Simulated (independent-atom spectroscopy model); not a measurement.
Calculated for a thin film: kinematic factor at the mean atomic weight, Rutherford cross section in the laboratory frame with L'Ecuyer screening, area = atoms × cross section. Energy loss, isotope splitting and nuclear resonances are left out, resolution is ideal, and atoms about as light as the ion give no peak. Conditions: 2.3 MeV ⁴He ions, scattering angle 120°.

Question: Every element of the compound shows at least one peak. Which elements are present, and in what ratio?

```csv
energy (keV),relative intensity
1066,9.7
2005,100.0
2029,81.4
```

In this model the signal per atom, relative to the largest, is 0.0340 for the peak at 1066, 0.819 for the peak at 2005, 1.00 for the peak at 2029.

Answer: Sr₃Mo₂O₇. Assignments: 1066 O, 2005 Sr, 2029 Mo. Intensity over signal per atom gives O 9.7/0.0340 ≈ 280, Sr 100.0/0.819 ≈ 120, Mo 81.4/1.00 ≈ 81, in the ratio 7 : 3 : 2.
